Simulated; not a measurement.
Si (diamond, Fd-3m) at seven volumes, DFT-PBEsol with PAW potentials, scaled uniformly. One row is withheld.

| V (Å³/atom) | P (GPa) | gap on the k-mesh (eV) |
|---|---|---|
| 18.248 | 10.80 | 0.29 |
| 18.849 | 6.62 | 0.35 |
| 19.451 | 3.05 | 0.42 |
| 20.053 | 0.00 | 0.47 |
| 20.654 | ? | ? |
| 21.256 | -4.84 | 0.58 |
| 21.857 | -6.73 | 0.62 |

**Question.** Fit the shown pressures and predict the withheld one.

**Answer.** Third-order Birch–Murnaghan: P = (3/2)B₀(x^(7/2) − x^(5/2))[1 + (3/4)(B′ − 4)(x − 1)] with x = (V₀/V)^(2/3). Least squares on the six rows gives V₀ = 20.053 Å³/atom, B₀ = 93.78 GPa, B′ = 4.23. At V = 20.654, x = 0.9805 and P = -2.60 GPa. The run itself gave -2.61 GPa.

**Question.** Do the same for the gap.

**Answer.** A parabola in y = ln(V/V₀) gives E_g = 0.47 + (1.8)y + (-1)y² eV; at y = 0.0295 the fit, with its coefficients before rounding, gives 0.53 eV. The run gave 0.53 eV.

The cell was relaxed with PBEsol under the symmetry of its start.

Potentials: the earlier of the program's two PAW sets. The files were generated under PBE; for other functionals the program regenerates the frozen cores, and for LDA and PBEsol the local potential too.
